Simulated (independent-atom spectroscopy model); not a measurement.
Calculated thin-foil intensities (RBEB ionisation, xraylib yields and rates) for an ideal detector. Only a fixed set of main lines is modelled (Kα, Kβ; from Sc Lℓ, Lη, Lα, Lβ1-4,6,15, Lγ1-3; from Gd Mα and Mβ, which are rough), and Siegbahn partners within 80 eV are merged at their weighted mean. Lines under 0.5 % are left out. Conditions: 80 keV beam, spectrum up to 40 keV.

Task: Which composition gives this spectrum?

| energy (keV) | relative intensity |
| --- | --- |
| 1.120 | 4.7 |
| 1.155 | 1.8 |
| 1.282 | 100.0 |
| 1.317 | 42.2 |
| 1.384 | 5.9 |
| 3.086 | 88.3 |
| 3.240 | 52.6 |
| 10.532 | 63.9 |
| 11.372 | 1.9 |
| 11.724 | 9.3 |
| 13.127 | 3.1 |
| 13.291 | 27.4 |
| 16.022 | 6.3 |
| 16.104 | 1.2 |
| 16.708 | 8.7 |
| 16.931 | 1.1 |
| 19.571 | 2.0 |

In this model the signal per atom, relative to the largest, is 0.566 for the peak at 1.282, 1.00 for the peak at 3.086.

A. PaAs₂
B. Pa₂As
C. Pa₃As
D. Pa₃As₄

Result: A. Assignments: 1.120 As Lℓ, 1.155 As Lη, 1.282 As Lα1,2, 1.317 As Lβ1, 1.384 As Lβ3,4, 3.086 Pa Mα1,2, 3.240 Pa Mβ, 10.532 As Kα1,2, 11.372 Pa Lℓ, 11.724 As Kβ1,3, 13.127 Pa Lα2, 13.291 Pa Lα1, 16.022 Pa Lβ2,15, 16.104 Pa Lβ4, 16.708 Pa Lβ1, 16.931 Pa Lβ3, 19.571 Pa Lγ1. Intensity over signal per atom gives As 100.0/0.566 ≈ 180, Pa 88.3/1.00 ≈ 88, in the ratio 2 : 1.
